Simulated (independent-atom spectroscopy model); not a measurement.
Model calculation of the angle-resolved photoelectron peak ratio of a uniform film on a substrate, with effective attenuation lengths from TPP-2M inelastic mean free paths (nominal band gaps) corrected for elastic scattering by the single-scattering albedo, Dirac-Hartree-Slater cross sections, magic-angle geometry in the dipole approximation. Angles are from the surface normal. Film Rh (10.98 g/cm³) on SiO₂ (2.2 g/cm³), photon energy 1486.7 eV, peaks Rh 3d5/2 (film) and O 1s (substrate).

Attenuation lengths: 1.29 nm for the film peak in the film, 1.09 nm for the substrate peak in the film and 2.59 nm in the substrate.

Q: The model is R = R∞·[1 − exp(−d/(L_f cos θ))]/exp(−d/(L_s cos θ)), with L_f and L_s the lengths of the film and substrate peaks in the film, and R∞ = 2.052 the ratio of the two bulk signals. How thick is the film?

```csv
emission angle (°),film/substrate ratio
0,3.74
10,3.84
20,4.17
30,4.83
40,6.10
45,7.16
50,8.75
55,11.3
```

A: d = 1.2 nm. At normal emission 1 − exp(−d/L_f) = 0.604 and exp(−d/L_s) = 0.331, which gives R ≈ 3.74.
